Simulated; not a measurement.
NaH (rock salt, Fm-3m) at seven volumes, plane-wave PAW PBEsol, scaled uniformly. One row is withheld.

| V (Å³/atom) | P (GPa) | gap on the k-mesh (eV) |
|---|---|---|
| 12.512 | 2.71 | 3.78 |
| 12.925 | ? | ? |
| 13.337 | 0.78 | 3.67 |
| 13.750 | 0.01 | 3.63 |
| 14.162 | -0.67 | 3.58 |
| 14.575 | -1.25 | 3.53 |
| 14.987 | -1.76 | 3.49 |

**Question.** Fit the shown pressures and predict the withheld one.

**Answer.** P = (3/2)B₀(x^(7/2) − x^(5/2))[1 + (3/4)(B′ − 4)(x − 1)] with x = (V₀/V)^(2/3). Least squares on the six rows gives V₀ = 13.753 Å³/atom, B₀ = 24.0 GPa, B′ = 3.72. At V = 12.925, x = 1.0423 and P = 1.67 GPa. The run itself gave 1.67 GPa.

**Question.** Do the same for the gap.

**Answer.** A parabola in y = ln(V/V₀) gives E_g = 3.63 + (-1.6)y + (0)y² eV; at y = -0.0621 that is 3.73 eV. The run gave 3.72 eV.

The PBEsol relaxation kept the symmetry of its start; of distortions, only those at the zone centre were tested.

Potentials: the later of the program's two PAW sets.
